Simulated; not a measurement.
# CaBi2 and its competing phases

These are results of an electronic-structure code, DFT PBE, scalar-relativistic, plane waves, PAW, not measurements. Settings: cutoff 420 eV, Γ-centred meshes spaced at most about 0.3 Å⁻¹, and about 0.25 Å⁻¹ or finer for metals (2π included), Gaussian smearing. No spin polarisation.

Formation energies are uncorrected and refer to the elements' standard structures at the same level.

These are static total energies at zero pressure. Spin–orbit coupling, which can matter for Bi, is left out.

The competitors are the elements and 5 reference phases of this chemical system (from databases or known types: Ca11Bi10, Ca2Bi, Ca5Bi3, CaBi2, CaBi3), relaxed at the same level; other known phases may be missing.

The candidate was reached from: TiH2 type (I4/mmm).

```cif
data_structure
_symmetry_space_group_name_H-M 'P 1'
_symmetry_Int_Tables_number 1
_cell_length_a 5.2358
_cell_length_b 5.2358
_cell_length_c 5.2358
_cell_angle_alpha 111.887
_cell_angle_beta 111.887
_cell_angle_gamma 104.740
_cell_volume 109.93
loop_
_atom_site_label
_atom_site_type_symbol
_atom_site_fract_x
_atom_site_fract_y
_atom_site_fract_z
_atom_site_occupancy
Ca1 Ca 0.00000 0.00000 0.00000 1
Bi1 Bi 0.75000 0.25000 0.50000 1
Bi2 Bi 0.25000 0.75000 0.50000 1
```

Problem. Where does it stand against these competitors?

Solution. Not the lowest form: another structure of the same formula lies lower. Its formation energy is -0.305 eV/atom. The lowest competing phase at this composition is this:

| phase | space group | source | share of atoms | ΔE_f (eV/atom) |
| --- | --- | --- | --- | --- |
| CaBi2 | Cmcm (No. 63) | Materials Project | 1.0000 | -0.546 |

The candidate lies 0.24 eV/atom above this phase. The candidate matches no cell in the subsets of the Crystallography Open Database and the Materials Project at hand. The margin is far too high for a likely synthesis.
